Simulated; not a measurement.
C in space group P4_32_12 (No. 96; C on 4a, C on 8b) at seven volumes, r²SCAN in a plane-wave PAW code, shape and atoms relaxed at each. One row is withheld.

```json
[
 {"V (Å³/atom)": "5.105", "P (GPa)": "46.10", "gap on the k-mesh (eV)": "5.51"},
 {"V (Å³/atom)": "5.273", "P (GPa)": "28.46", "gap on the k-mesh (eV)": "5.47"},
 {"V (Å³/atom)": "5.441", "P (GPa)": "13.20", "gap on the k-mesh (eV)": "5.43"},
 {"V (Å³/atom)": "5.610", "P (GPa)": "0.00", "gap on the k-mesh (eV)": "5.38"},
 {"V (Å³/atom)": "5.778", "P (GPa)": "-11.42", "gap on the k-mesh (eV)": "5.25"},
 {"V (Å³/atom)": "5.946", "P (GPa)": "-21.30", "gap on the k-mesh (eV)": "5.12"},
 {"V (Å³/atom)": "6.115", "P (GPa)": "?", "gap on the k-mesh (eV)": "?"}
]
```

Question: Fit the shown pressures and predict the withheld one.

Answer: P = (3/2)B₀(x^(7/2) − x^(5/2))[1 + (3/4)(B′ − 4)(x − 1)] with x = (V₀/V)^(2/3). Least squares on the six rows gives V₀ = 5.610 Å³/atom, B₀ = 409 GPa, B′ = 3.81. At V = 6.115, x = 0.9442 and P = -29.91 GPa. The run itself gave -29.81 GPa.

Question: Do the same for the gap.

Answer: A parabola in y = ln(V/V₀) gives E_g = 5.36 + (-3.1)y + (-17)y² eV; at y = 0.0862 that is 4.97 eV. The run gave 5.00 eV.

The start of the workflow was typed in or built on a structure type; neither database checked (COD, Materials Project) lists it. It is not the phase usual at ambient conditions (space group No. 194, 227). Symmetry was held in the r²SCAN relaxation; its stability against distortions is not shown here.

Potentials: the earlier of the program's two PAW sets. The files were generated under PBE; for other functionals the program regenerates the frozen cores, and for LDA and PBEsol the local potential too.
